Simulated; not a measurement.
FeS$_{2}$:
```
FeS2
1.0
    5.40283     0.00000     0.00000
    0.00000     5.40283     0.00000
    0.00000     0.00000     5.40283
Fe S
4 8
Cartesian
  0.00000   0.00000   0.00000
  2.70141   0.00000   2.70141
  2.70141   2.70141   0.00000
  0.00000   2.70141   2.70141
  2.07999   2.07999   2.07999
  0.62142   3.32284   4.78140
  4.78140   0.62142   3.32284
  3.32284   4.78140   0.62142
  3.32284   3.32284   3.32284
  4.78140   2.07999   0.62142
  0.62142   4.78140   2.07999
  2.07999   0.62142   4.78140
```

Relaxed with r²SCAN.

Give the optical modes at the zone centre with their infrared and Raman activity from DFPT, r²SCAN in a plane-wave PAW code.

Transverse frequencies, without the LO–TO term; a row sums one degenerate level.

| ω (cm⁻¹) | degeneracy | IR ((D/Å)²/amu) | Raman (Å⁴/amu) | activity | symmetry |
|---|---|---|---|---|---|
| 219 | 1 | 0.00 | 0 | silent | Au |
| 221 | 3 | 0.55 | 0 | IR | Tu |
| 247 | 2 | 0.00 | 0 | silent | Eu |
| 288 | 3 | 2.09 | 0 | IR | Tu |
| 342 | 1 | 0.00 | 0 | silent | Au |
| 347 | 2 | 0.00 | 1400 | Raman | Eg |
| 352 | 3 | 5.04 | 0 | IR | Tu |
| 355 | 3 | 0.00 | 28 | Raman | Tg |
| 369 | 2 | 0.00 | 0 | silent | Eu |
| 377 | 3 | 4.48 | 0 | IR | Tu |
| 384 | 3 | 0.00 | 450 | Raman | Tg |
| 396 | 1 | 0.00 | 7500 | Raman | Ag |
| 402 | 3 | 102.90 | 0 | IR | Tu |
| 448 | 3 | 0.00 | 200 | Raman | Tg |

How high does the top mode go among those that the LO–TO term moves?

440 cm⁻¹ for q along x.

Space group Pa-3. The cell was relaxed with r²SCAN under the symmetry of its start; phonons on a q-mesh show no instability. The workflow began spin-polarised and lost its moments.

Potentials: the later of the program's two PAW sets.
